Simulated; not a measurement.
NiO:
```xyz
4
Lattice="1.4746 0.8514 4.7952 -1.4746 0.8514 4.7952 0.0000 -1.7027 4.7952" Properties=species:S:1:pos:R:3 pbc="T T T"
Ni     0.0000     0.0000     0.0000
O      0.0000     0.0000    10.7893
Ni     0.0000     0.0000     7.1929
O      0.0000     0.0000     3.5964
```
The run is spin-polarised; directions of the spins, atom by atom: ↑ 0 ↓ 0.

Relaxed with r²SCAN.

Q: Give the Bader charges and basin volumes of the independent atoms, r²SCAN in a plane-wave PAW code.

A: 

```tsv
atom	Bader charge (e)	Bader volume (Å³)
Ni1	+1.25	8.3
O2	-1.25	9.8
```

Space group R-3m (nearly rock salt). The cell lies within 0.08 Å of space group Fm-3m (rock salt), so the lower symmetry may be a remainder of the relaxation or due to the spin order. The r²SCAN relaxation kept the symmetry of its start, as lowered by the spin order. Spin order of the final state: antiferromagnetic, chosen from 5 collinear starts compared on coarse meshes (ties went to the first, and starts can fall back to one state), not a proven ground state. Textbook magnetic order: antiferromagnetic. Other orbital occupations within this spin state were not tried. No Hubbard U is applied.

Potentials: the earlier of the program's two PAW sets. The files were generated under PBE; for other functionals the program regenerates the frozen cores, and for LDA and PBEsol the local potential too.
